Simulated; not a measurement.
Polymorphs of W, each relaxed with PBEsol in a plane-wave PAW code:

A: bcc (W type) (Im-3m)
a = 3.155 Å, b = 3.155 Å, c = 3.155 Å, α = 90.00°, β = 90.00°, γ = 90.00°

```
atom  site  symmetry       x       y       z
----  ----  --------  ------  ------  ------
W       2a      m-3m  0.0000  0.0000  0.0000
```

B: A15 (β-W type) (Pm-3n)
a = b = c = 5.0323 Å, α = β = γ = 90.00°

```tsv
atom	site	symmetry	x	y	z
W	2a	m-3.	0.0000	0.0000	0.0000
W	6c	-4m.2	0.0000	0.5000	0.2500
```

**Question.** Rank these by energy per atom at 0 K (lowest first), as PBEsol gives it.

**Answer.** A (+0 meV/atom), B (+88 meV/atom)

Not the usual ambient phase: B. All cells were relaxed under the symmetry of their starts (and spin orders); stability against distortions was not tested throughout. Rows with no word on spin ran without spin polarisation. Scalar-relativistic: spin–orbit coupling is off unless named, which matters more the heavier the elements.

Energies hold the estimated change up to a 700 eV cutoff; steps of a few meV lie near the error of the meshes.

Potentials: the earlier of the program's two PAW sets. The files were generated under PBE; for other functionals the program regenerates the frozen cores, and for LDA and PBEsol the local potential too.
